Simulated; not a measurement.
Ca3SnO (anti-perovskite, Pm-3m) is relaxed with plane-wave PAW PBE. What lattice parameters of the conventional cell result?

a = 4.844 Å.

Is it a metal or does it have a gap at this level?

No gap at this level.

The workflow started from a Materials Project entry (that database holds measured and hypothetical structures alike); the Crystallography Open Database files this formula in space group No. 221, but the cells were not matched. Its standing as an ambient phase is unchecked. Symmetry was held in the PBE relaxation; its stability against distortions is not shown here. Spin–orbit coupling is left out wherever it is not named.

Potentials: the later of the program's two PAW sets.
